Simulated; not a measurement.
Mo2CO2:
```xyz
5
Lattice="2.8584 0.0000 0.0000 -1.4292 2.4754 0.0000 0.0000 0.0000 37.0000" Properties=species:S:1:pos:R:3 pbc="T T F"
O      0.0000     0.0000    15.9213
Mo     1.4292     0.8251    17.1265
C      0.0000     0.0000    18.5000
Mo     0.0000     1.6503    19.8735
O      0.0000     0.0000    21.0787
```
Free-standing layer in the xy plane with vacuum along z and no interaction between images.

In-plane strain on the r²SCAN+D4-relaxed layer, atoms relaxed; plane-wave PAW r²SCAN+D4. Strained cells keep their symmetry and size, so buckling under compression is not allowed; words on stability below refer to the unstrained layer.

```
strain x / y (%)  ΔE (meV/atom)  tension xx (N/m)  tension yy (N/m)  thickness (Å)  work function (eV)
----------------  -------------  ----------------  ----------------  -------------  ------------------
-4 / -4                       ?                 ?                 ?              ?                   ?
-2 / -2                    20.6            -12.22            -12.22           5.21                7.59
-1 / 0                        ?                 ?                 ?              ?                   ?
0 / 0                       0.0              0.00              0.00           5.16                7.57
1 / 0                       1.6              3.53              1.81           5.14                7.54
2 / 2                      18.4              9.78              9.78           5.10                7.45
4 / 4                      68.2             17.36             17.36           5.04                7.21
```

Question: What belongs in the gaps?

Answer: 
- -4 / -4, ΔE (meV/atom): 86.7
- -4 / -4, tension xx (N/m): -26.79
- -4 / -4, tension yy (N/m): -26.79
- -4 / -4, thickness (Å): 5.28
- -4 / -4, work function (eV): 7.61
- -1 / 0, ΔE (meV/atom): 1.7
- -1 / 0, tension xx (N/m): -4.01
- -1 / 0, tension yy (N/m): -1.72
- -1 / 0, thickness (Å): 5.17
- -1 / 0, work function (eV): 7.56

Space group P-3m1 (M2XT2 MXene (hcp sites)-type). The layer was typed in or built on a layer type; whether it exists free-standing was not checked. The cell was relaxed with r²SCAN+D4 under the symmetry of its start; its stability against distortions is not shown here. No spin polarisation was allowed. No Hubbard U is applied. Scalar-relativistic: spin–orbit coupling is off unless named, which matters more the heavier the elements.

Potentials: the later of the program's two PAW sets.
